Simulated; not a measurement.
Relaxed TaAs (NbAs type, space group I4_1md):

```
TaAs
1.0
   -1.73159     1.73159     5.86738
    1.73159    -1.73159     5.86738
    1.73159     1.73159    -5.86738
Ta As
2 2
Cartesian
  0.00000   0.00000  11.72443
  0.00000   1.73159   2.92336
  0.00000   0.00000   4.89198
  1.73159   0.00000   1.95830
```

Scan: atom 3 (As, nearest neighbour Ta at 2.622 Å; its periodic images, 3.46 Å or more away, move with it) is displaced along Cartesian [110], direction (0.707, 0.707, 0.000) in Cartesian axes, by s. The other atoms stay.

All values below come from PBE (plane waves to 420 eV, PAW, scalar-relativistic). k mesh 15×15×15 (Γ-centred), Fermi-Dirac smearing 0.05 eV. E stands for the smeared free energy. Left out: 2 of 11 points, with atoms too close for the PAW data. With partly filled bands, energies and forces of such displacements shift with the k mesh and the smearing. At this level the bands of TaAs touch or barely overlap. Spin-orbit coupling is left out, though Ta is heavy. TaAs is run without spin polarisation. TaAs was relaxed with its symmetry unable to fall. The PAW data are the program's earlier set. The zero of ΔE is the undisplaced structure. The last digit holds for this mesh only.

| s (Å) | ΔE (meV/cell) |
|---|---|
| -0.416 | 1204.8 |
| -0.312 | 636.5 |
| -0.208 | withheld |
| -0.104 | 65.0 |
| 0.000 | 0.0 |
| 0.104 | 65.0 |
| 0.208 | withheld |
| 0.312 | 636.5 |
| 0.416 | 1204.8 |

Problem. Fit an even polynomial form (powers 2, 4, 6) to the given rows and predict ΔE at s = 0.208.

Solution. Least squares on the 7 given rows: ΔE = (5940)·s² + (6464)·s⁴ + (-3230)·s⁶, in meV/cell with s in Å; root-mean-square residual 0.00 meV/cell. At 0.208 the fit gives 268.8 meV/cell; the calculation gives 269.0 meV/cell, so the interpolation is off by -0.2 (-0.1 %). The quadratic term alone would give 257.0 meV/cell.

(A displaced cell: forces are minus the slopes of the energy, force constants its curvatures, and phonons follow from these.)
